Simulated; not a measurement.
## Is this CsKMg stable against decomposition?

Method: DFT PBE, scalar-relativistic, plane waves, PAW. All cells share a 420 eV cutoff and Γ-centred k meshes spaced at most about 0.3 Å⁻¹ (about 0.25 or finer for metals, 2π included). No spin polarisation.

The zero of energy is the elements' standard structures at the same level; no fitted shifts are applied.

Temperature and zero-point effects are left out.

The competitors are the elements and 3 reference phases of this chemical system (from databases or known types: Cs3K, CsK2, CsK3), relaxed at the same level; other known phases may be missing.

The candidate was reached from: LiBeAs type (P4/nmm).

```xyz
6
Lattice="5.9956 0.0000 0.0000 0.0000 5.9956 0.0000 0.0000 0.0000 10.7363" Properties=species:S:1:pos:R:3 pbc="T T T"
K     2.9978    2.9978    0.0000
K     0.0000    0.0000    0.0000
Cs    2.9978    0.0000    6.8774
Cs    0.0000    2.9978    3.8589
Mg    2.9978    0.0000    2.5579
Mg    0.0000    2.9978    8.1784
```

Question: Into what would it decompose?

Answer: Its formation energy is 0.184 eV/atom. The lowest competing mixture at this composition is this:

```tsv
phase	space group	source	share of atoms	ΔE_f (eV/atom)
Cs	-	element	0.1667	-0.0025
Mg	-	element	0.3333	-0.0019
CsK2	P6_3/mmc (No. 194)	COD	0.5000	-0.005
```

The lowest database cells of Cs (-0.0025) and Mg (-0.0019) lie slightly below the reference, hence the non-zero entries.

The mixture lies at -0.004 eV/atom, and the candidate lies 188 meV/atom above it. The candidate matches no cell in the subsets of the Crystallography Open Database and the Materials Project at hand. It is metastable at best. Whether it is a true minimum wasn't tested by phonons.
